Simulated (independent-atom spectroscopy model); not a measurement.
# CsTcO₄: X-ray fluorescence

Material: CsTcO₄, density 4.074 g/cm³ (from a DFT-relaxed cell). Calculated with the Sherman equation for a thick sample under monochromatic light: primary fluorescence only, ideal detector. Only a fixed set of main lines is modelled (Kα, Kβ; from Sc Lℓ, Lη, Lα, Lβ1-4,6,15, Lγ1-3; from Gd Mα and Mβ, which are rough), and Siegbahn partners within 80 eV are merged at their weighted mean. Lines under 1 keV or 0.3 % are left out.

Input settings:

```yaml
task: "xrf"
elements: ["Cs", "Tc", "O"]
counts: [1, 1, 4]
density: 4.074   # g/cm^3
photon_energy: 59.54   # keV
incidence_angle: 45   # deg
take_off_angle: 45   # deg
```

Conditions: 59.54 keV photons, incidence 45°, take-off 45° from the surface.

| energy (keV) | assignment | relative intensity | depth (μm) |
| --- | --- | --- | --- |
| 4.285 | Cs Lα1,2 | 0.43 | 3.7 |
| 18.251 | Tc Kα2 | 13.1 | 62 |
| 18.367 | Tc Kα1 | 25.3 | 63 |
| 20.612 | Tc Kβ1,3 | 8.4 | 80 |
| 21.005 | Tc Kβ2 | 1.4 | 84 |
| 30.625 | Cs Kα2 | 53.0 | 91 |
| 30.973 | Cs Kα1 | 100.0 | 93 |
| 34.964 | Cs Kβ1,3 | 36.4 | 120 |
| 35.819 | Cs Kβ2 | 7.9 | 120 |

The depth is the 1/e sampling depth of each line in this geometry.

No peak is listed for O: its lines are not excited, lie outside the range or fall under the cut.
